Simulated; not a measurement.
In2Si2O7 in space group C2/m (No. 12; Pearson symbol mS22) at seven volumes, DFT-PBEsol with PAW potentials, shape and atoms relaxed at each. One row is withheld.

```tsv
V (Å³/atom)	P (GPa)	gap on the k-mesh (eV)
10.938	16.85	3.42
11.299	10.74	3.30
11.660	5.08	3.10
12.020	0.00	2.87
12.381	-4.45	2.64
12.742	-8.28	2.40
13.102	?	?
```

Question: Fit the shown pressures and predict the withheld one.

Answer: Third-order Birch–Murnaghan: P = (3/2)B₀(x^(7/2) − x^(5/2))[1 + (3/4)(B′ − 4)(x − 1)] with x = (V₀/V)^(2/3). Least squares on the six rows gives V₀ = 12.026 Å³/atom, B₀ = 156.7 GPa, B′ = 2.81. At V = 13.102, x = 0.9445 and P = -11.88 GPa. The run itself gave -11.53 GPa.

Question: Do the same for the gap.

Answer: A parabola in y = ln(V/V₀) gives E_g = 2.88 + (-7.5)y + (-17)y² eV; at y = 0.0857 that is 2.11 eV. The run gave 2.17 eV, so the parabola extrapolates too low: the compressed rows give it a bend, while from 11.660 Å³/atom on the gap falls almost linearly.

The workflow started from a Materials Project entry (that database holds measured and hypothetical structures alike); the Crystallography Open Database files this formula in space group No. 12, but the cells were not matched. Its standing as an ambient phase is unchecked. The cell was relaxed with PBEsol under the symmetry of its start; whether a distortion lowers the energy is not shown. Scalar-relativistic: spin–orbit coupling is off unless named, which matters more the heavier the elements.

Potentials: the later of the program's two PAW sets.
